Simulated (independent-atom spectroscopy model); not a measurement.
# Li₃Co₂NiO₆: X-ray fluorescence

Material: Li₃Co₂NiO₆, density 4.785 g/cm³ (from a DFT-relaxed cell). Calculated with the Sherman equation for a thick sample under monochromatic light: primary fluorescence only, ideal detector. Only a fixed set of main lines is modelled (Kα, Kβ; from Sc Lℓ, Lη, Lα, Lβ1-4,6,15, Lγ1-3; from Gd Mα and Mβ, which are rough), and Siegbahn partners within 80 eV are merged at their weighted mean. Lines under 1 keV or 0.3 % are left out.

Conditions: 12 keV photons, incidence 45°, take-off 45° from the surface.

```csv
energy (keV),assignment,relative intensity,depth (μm)
6.925,"Co Kα1,2",100.0,12
7.472,"Ni Kα1,2",66.0,13
7.649,"Co Kβ1,3",14.9,14
8.265,"Ni Kβ1,3",4.8,7.2
```

The depth is the 1/e sampling depth of each line in this geometry.

No peak is listed for Li, O: its lines are not excited, lie outside the range or fall under the cut.
